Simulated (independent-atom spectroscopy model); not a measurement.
X-ray reflectivity of MoS₂ / ZnSe / Ag / Si

Simulated: specular X-ray reflectivity by Parratt recursion with Névot-Croce roughness and Henke factors; no beam divergence or background; θ is the grazing angle of incidence, not 2θ. Photon energy 8047.8 eV; layers from the top.

| layer | density (g/cm³) | thickness (nm) | roughness of its top (nm) |
| --- | --- | --- | --- |
| MoS₂ | 4.89 | 14.5 | 0.98 |
| ZnSe | 4.97 | 4.34 | 0.6 |
| Ag | 10.36 | 50.6 | 0.47 |
| Si | 2.33 | substrate | 0.83 |

(θ (°), log₁₀ R): (0.060, -0.01), (0.070, -0.01), (0.080, -0.01), (0.090, -0.01), (0.100, -0.02), (0.110, -0.02), (0.120, -0.02), (0.130, -0.02), (0.140, -0.02), (0.150, -0.03), (0.160, -0.03), (0.170, -0.03), (0.180, -0.03), (0.190, -0.04), (0.200, -0.04), (0.210, -0.04), (0.220, -0.05), (0.230, -0.05), (0.240, -0.06), (0.250, -0.06), (0.260, -0.07), (0.270, -0.08), (0.280, -0.09), (0.290, -0.11), (0.300, -0.13), (0.310, -0.16), (0.320, -0.21), (0.330, -0.31), (0.340, -0.50), (0.350, -0.85), (0.360, -0.89), (0.370, -0.55), (0.380, -0.37), (0.390, -0.30), (0.400, -0.29), (0.410, -0.31), (0.420, -0.37), (0.430, -0.49), (0.440, -0.68), (0.450, -0.94), (0.460, -1.25), (0.470, -1.52), (0.480, -1.56), (0.490, -1.49), (0.500, -1.48), (0.510, -1.51), (0.520, -1.39), (0.530, -1.27), (0.540, -1.27), (0.550, -1.39)

The reflectivity stays below one half from 0.41° on. Away from its ends the grid shows 3 minima deeper than 0.02 in log₁₀ R, and log₁₀ R is -1.4 at 0.55°.
